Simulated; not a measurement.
ZrO2:
```
CELL_PARAMETERS angstrom
      3.55752     0.00000     0.00000
      0.00000     3.55752     0.00000
      0.00000     0.00000     5.11321
ATOMIC_POSITIONS crystal
  Zr 0.00000 0.00000 0.00000
  Zr 0.50000 0.50000 0.50000
  O  0.00000 0.50000 0.29344
  O  0.00000 0.50000 0.79344
  O  0.50000 0.00000 0.20656
  O  0.50000 0.00000 0.70656
```

Relaxed with LDA. Special points in fractions of this cell's reciprocal vectors: Γ (0.000, 0.000, 0.000); X (0.000, 0.500, 0.000); M (0.500, 0.500, 0.000); Z (0.000, 0.000, 0.500); R (0.000, 0.500, 0.500); A (0.500, 0.500, 0.500).

### Question
List the band energies nearest the valence-band maximum at these points for LDA (plane waves, PAW).

### Answer
In eV from the valence-band maximum; about four levels below and three above (degenerate sets whole), none deeper than 8.9 eV; points with the same levels are listed once.

```
k                    below                above
-  -----------------------  -------------------
Γ  -0.49 -0.13 -0.13 -0.12       3.99 4.49 5.04
X  -1.50 -1.50 -0.12 -0.12  4.44 4.44 5.46 5.46
M  -0.94 -0.94 -0.22 -0.22  5.11 5.11 5.37 5.37
Z  -0.43 -0.43 -0.04 -0.04  4.61 4.61 5.17 5.17
R  -1.30 -1.30 -0.97 -0.97  4.58 4.58 4.82 4.82
A    -1.36 -1.36 0.00 0.00  5.26 5.26 5.57 5.57
```

Space group P4_2/nmc. This is a known high-temperature phase of the composition, computed here at zero pressure and temperature. Symmetry was held in the LDA relaxation; its stability against distortions is not shown here. No spin polarisation was allowed. Spin–orbit coupling is left out wherever it is not named.

Potentials: the earlier of the program's two PAW sets. The files were generated under PBE; for other functionals the program regenerates the frozen cores, and for LDA and PBEsol the local potential too.
